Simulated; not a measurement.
Relaxed LiMgBN2 (space group I-4m2):

```yaml
crystal:
  lattice:
    - [-1.88481, 1.88481, 4.42999]
    - [1.88481, -1.88481, 4.42999]
    - [1.88481, 1.88481, -4.42999]
  atoms:
    - { symbol: Li, position: [0.25000, 0.75000, 0.50000] }
    - { symbol: Mg, position: [0.75000, 0.25000, 0.50000] }
    - { symbol: B, position: [0.50000, 0.50000, 0.00000] }
    - { symbol: N, position: [0.65085, 0.65085, 0.00000] }
    - { symbol: N, position: [0.34915, 0.34915, 0.00000] }
```

In this cell atom 4 (N, nearest neighbour B at 1.337 Å; its periodic images, 3.8 Å or more away, move with it) is moved by s along Cartesian x, unit vector (1.000, 0.000, 0.000); all other atoms and the cell stay fixed.

Computed with r2SCAN (plane waves to 500 eV, PAW, scalar-relativistic). k mesh 10×10×10 (Γ-centred), Fermi-Dirac smearing 0.05 eV. E stands for the smeared free energy. LiMgBN2 was relaxed with its symmetry unable to fall. This structure of LiMgBN2 comes from the Materials Project and wasn't matched to a measured cell, so whether it has been observed is unchecked. ΔE is measured from the undisplaced structure.

```csv
s (Å),ΔE (meV/cell)
-0.130,withheld
-0.104,66.2
-0.078,37.0
-0.052,16.3
-0.026,4.1
0.000,0.0
0.026,4.1
0.052,16.3
0.078,37.0
0.104,66.2
0.130,withheld
```

### Question
Fit an even polynomial form (powers 2, 4) to the given rows and predict ΔE at s = -0.130.

### Answer
Least squares on the 9 given rows: ΔE = (6020)·s² + (9373)·s⁴, in meV/cell with s in Å; root-mean-square residual 0.03 meV/cell. At -0.130 the fit gives 104.4 meV/cell; the calculation gives 104.3 meV/cell, so the extrapolation is off by 0.1 (+0.1 %). The quadratic term alone would give 101.7 meV/cell.

(A displaced cell: forces are minus the slopes of the energy, force constants its curvatures, and phonons follow from these.)
